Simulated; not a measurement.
MgS (wurtzite, space group No. 186) at seven volumes, the unnamed program at the LDA level (PAW), shape and atoms relaxed at each. One row is withheld.

```tsv
V (Å³/atom)	P (GPa)	gap on the k-mesh (eV)
19.896	6.82	3.69
20.552	4.26	3.61
21.208	1.98	3.48
21.863	0.00	3.35
22.519	?	?
23.175	-3.18	3.07
23.831	-4.44	2.94
```

Fit the shown pressures and predict the withheld one.

P = (3/2)B₀(x^(7/2) − x^(5/2))[1 + (3/4)(B′ − 4)(x − 1)] with x = (V₀/V)^(2/3). Least squares on the six rows gives V₀ = 21.869 Å³/atom, B₀ = 60.8 GPa, B′ = 3.68. At V = 22.519, x = 0.9807 and P = -1.69 GPa. The run itself gave -1.71 GPa.

Do the same for the gap.

A parabola in y = ln(V/V₀) gives E_g = 3.35 + (-4.3)y + (-7)y² eV; at y = 0.0293 that is 3.22 eV. The run gave 3.20 eV.

Space group P6_3mc (wurtzite). The workflow started from a Materials Project entry (that database holds measured and hypothetical structures alike); the Crystallography Open Database copy checked does not list it. COD files the formula under space group No. 225, so this cell is another polymorph or a model. Whether it is the stable phase at ambient conditions was not checked. Symmetry was held in the LDA relaxation; phonons on a q-mesh show no instability.

Potentials: the later of the program's two PAW sets.
